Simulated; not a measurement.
According to PBEsol in a plane-wave PAW code, GaAs in the cubic phase (Pa-3; Ga on 8c, As on 8c) relaxes to a = 6.927 Å. Ga has 4 nearest neighbours from 2.42 Å (tetrahedral); As has 4 nearest neighbours from 2.42 Å (tetrahedral). Against the elements it lies at -0.20 eV/atom, with no fitted shifts.

Electronic character: no gap, with almost no states at the Fermi level (zero-gap or semimetallic). Gap from PBEsol with spin–orbit coupling: none (metallic).

The bulk modulus is 67.1 GPa. The relaxed-ion elastic constants in GPa are C11 = 123, C12 = 39.0, C44 = 45.3. The elastic constants imply a Debye temperature near 331 K.

The workflow started from a Materials Project entry (that database holds measured and hypothetical structures alike); the Crystallography Open Database copy checked does not list it. It is not the phase usual at ambient conditions (space group No. 216). The PBEsol relaxation kept the symmetry of its start; its stability against distortions is not shown here. As this level gives no gap, shear constants depend on the k-mesh and smearing (Fermi–Dirac, 0.1 eV here). The references are the lowest solids computed at this level, not always the standard phases. Spin–orbit coupling is left out wherever it is not named.

Potentials: the earlier of the program's two PAW sets. The files were generated under PBE; for other functionals the program regenerates the frozen cores, and for LDA and PBEsol the local potential too.
